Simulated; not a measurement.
Al2O3 (corundum, R-3c) under volume change, DFT-PBEsol with PAW potentials, shape and atoms relaxed at each volume.

```tsv
V (Å³/atom)	E − E(relaxed) (meV/atom)	P (GPa)	gap on the k-mesh (eV)
7.789	61.2	27.52	7.20
8.045	25.8	16.93	6.79
8.302	6.1	7.83	6.40
8.559	0.0	0.00	6.04
8.816	5.5	-6.74	5.69
9.072	21.1	-12.55	5.35
9.329	45.3	-17.54	5.01
```

What does a third-order Birch–Murnaghan fit give for V₀, B₀ and B′?

V₀ = 8.56 Å³/atom, B₀ = 242 GPa, B′ = 4.0.

How does the gap respond to pressure, taking a straight line in ln V through all seven gaps and the fitted B₀?

dE_g/d ln V ≈ -12.1 eV, so dE_g/dP = −(dE_g/d ln V)/B₀ ≈ 50 meV/GPa (for the gap sampled on this mesh).

Symmetry was held in the PBEsol relaxation.

Potentials: the earlier of the program's two PAW sets. The files were generated under PBE; for other functionals the program regenerates the frozen cores, and for LDA and PBEsol the local potential too.
